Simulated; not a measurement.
SnTeO$_{3}$ in space group R3c (No. 161; Sn on 6a, Te on 6a, O on 18b) at seven volumes, DFT-PBE with PAW potentials, shape and atoms relaxed at each. One row is withheld.

```json
[
 {"V (Å³/atom)": "15.934", "P (GPa)": "2.59", "gap on the k-mesh (eV)": "2.26"},
 {"V (Å³/atom)": "16.460", "P (GPa)": "1.45", "gap on the k-mesh (eV)": "2.32"},
 {"V (Å³/atom)": "16.985", "P (GPa)": "0.61", "gap on the k-mesh (eV)": "2.38"},
 {"V (Å³/atom)": "17.510", "P (GPa)": "0.01", "gap on the k-mesh (eV)": "2.44"},
 {"V (Å³/atom)": "18.036", "P (GPa)": "?", "gap on the k-mesh (eV)": "?"},
 {"V (Å³/atom)": "18.561", "P (GPa)": "-0.72", "gap on the k-mesh (eV)": "2.58"},
 {"V (Å³/atom)": "19.086", "P (GPa)": "-0.90", "gap on the k-mesh (eV)": "2.65"}
]
```

**Question.** Fit the shown pressures and predict the withheld one.

**Answer.** P = (3/2)B₀(x^(7/2) − x^(5/2))[1 + (3/4)(B′ − 4)(x − 1)] with x = (V₀/V)^(2/3). Least squares on the six rows gives V₀ = 17.513 Å³/atom, B₀ = 17.1 GPa, B′ = 10.61. At V = 18.036, x = 0.9806 and P = -0.43 GPa. The run itself gave -0.45 GPa.

**Question.** Do the same for the gap.

**Answer.** A parabola in y = ln(V/V₀) gives E_g = 2.44 + (2.2)y + (3)y² eV; at y = 0.0294 that is 2.51 eV. The run gave 2.51 eV.

The start of the workflow was typed in or built on a structure type; neither database checked (COD, Materials Project) lists it. Whether it is the stable phase at ambient conditions was not checked. The cell was relaxed with PBE under the symmetry of its start; whether a distortion lowers the energy is not shown. The volume moved by 33 % from the start of the relaxation. Spin–orbit coupling is left out wherever it is not named.

Potentials: the later of the program's two PAW sets.
